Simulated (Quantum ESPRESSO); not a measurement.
Field gradients of InCl from a PBE PAW density (pw.x of a modified build of Quantum ESPRESSO, JTH datasets) with the all-electron reconstruction of Petrilli and co-workers, 25 Ha, k-mesh 6×6×5 through Γ:

```
InCl
1.0
    2.16344    -6.10764     0.00000
    2.16344     6.10764     0.00000
    0.00000     0.00000     4.43370
In Cl
2 2
Direct
  0.39030   0.60970   0.75000
  0.60970   0.39030   0.25000
  0.84043   0.15957   0.25000
  0.15957   0.84043   0.75000
```
The cell comes from the Materials Project (a computed structure). It is InCl in Cmcm; whether this form has been observed was not checked. Stability against distortions was not tested. Forces on the atoms reach 0.13 eV/Å at this level.

Vzz is the sum of three terms, each taken along its main axis: the smooth valence density, the ions (nucleus and frozen core) with the augmentation charges of all other spheres, and the all-electron minus smooth density in the atom's own sphere. The split hangs on the datasets.  Cores are frozen. Against all-electron runs on small test molecules, this scheme's |Vzz| missed by −17 % on In, −3 to −9 % on Cl. Spin–orbit coupling is left out, a limit on In.

| site | smooth valence density | ions and other spheres | own sphere | Vzz (a.u.) |
|---|---|---|---|---|
| In (atoms 1, 2) | -0.031 | 0.028 | ___ | ___ |
| Cl (atoms 3, 4) | 0.011 | -0.004 | ___ | ___ |

**Question.** Complete the blanks.

**Answer.** 
- In (atoms 1, 2), own sphere: -0.618
- In (atoms 1, 2), Vzz (a.u.): -0.620
- Cl (atoms 3, 4), own sphere: 0.083
- Cl (atoms 3, 4), Vzz (a.u.): 0.090
